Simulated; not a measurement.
## What moves the field gradients of Li₂PdF₆?

Cell of run 1: a Materials Project structure (computed, not necessarily an observed phase), atoms as given.

Space group P4_2/mnm (No. 136); a = 4.5930, c = 8.9741 Å.

```
site  Wyckoff  site symmetry       x       y       z
  Li       4e           2.mm  0.0000  0.0000  0.3365
  Pd       2a           m.mm  0.5000  0.5000  0.5000
  F7       8j            ..m  0.3055  0.6945  0.6615
  F9       4g           m.2m  0.7044  0.2956  0.0000
```

One atom of each set is listed.

Relaxed positions (PBE, cell held):

Li (0.0000, 0.0000, 0.3362)
Pd (0.5000, 0.5000, 0.5000)
F7 (0.3049, 0.6951, 0.6623)
F9 (0.7035, 0.2965, 0.0000)

All runs are DFT with the program (plane waves and PAW, scalar-relativistic unless spin–orbit coupling is named, Γ-centred meshes, Fermi–Dirac smearing where given) in this cell.

Run 1: PBE, atoms as given; 420 eV, 5×5×3 k-points, smearing 0.02 eV.
Run 2: PBE, atoms relaxed; 420 eV, 5×5×3 k-points, smearing 0.02 eV.
Run 3: r2SCAN, at the relaxed atoms; 500 eV, 5×5×3 k-points, smearing 0.02 eV.

```csv
run,Pd V_zz (η),F7 V_zz (η),F9 V_zz (η)
1,1.94 (0.87),21.7 (0.20),22.0 (0.16)
2,2.10 (0.72),21.8 (0.20),22.1 (0.16)
3,?,?,?
```

V_zz in 10²¹ V/m²; 3 of the 4 sets of like atoms are followed.

(1) Estimate the row of run 3.

Answers

(1) Pd: 1.79 (0.61); F7: 21.8 (0.19); F9: 22.0 (0.15). It lies nearest to run 2, from whose tensors on these sites it differs by 0.36 at most (largest principal value of the difference, on Pd). Taken one at a time, the functional (r2SCAN with its higher cutoff) moves the tensors on these sites by up to 0.36 (largest principal value of the change, on Pd), the positions of the atoms (as given or relaxed) by 0.17 (Pd).

Without spin–orbit coupling (the program notes it for Pd) the gradients can shift by some per cent, and by up to a factor of two, as the program warns. With these PAW files V_zz is typically within 2 to 3 % of all-electron values, but misses above 10 % occur on Pd. In run 3 the atoms aren't at the calculated equilibrium (largest force 0.29 eV/Å). The cell isn't the equilibrium one in run 1 (calculated pressure 5 GPa), and the entry's cell may itself be off.

Cost: 3 timed runs behind this (inputs of 18 atoms) took 20 to 47 s of wall time each, on one thread of Arm Neoverse V1. Launch command: `dft run input.yaml --threads 1 --pin off --max-ram 2560MiB --backend cpu --events-out ev --progress --plain --runs-dir out`. The hosts were shared, so the times are rough. The program was a development build.
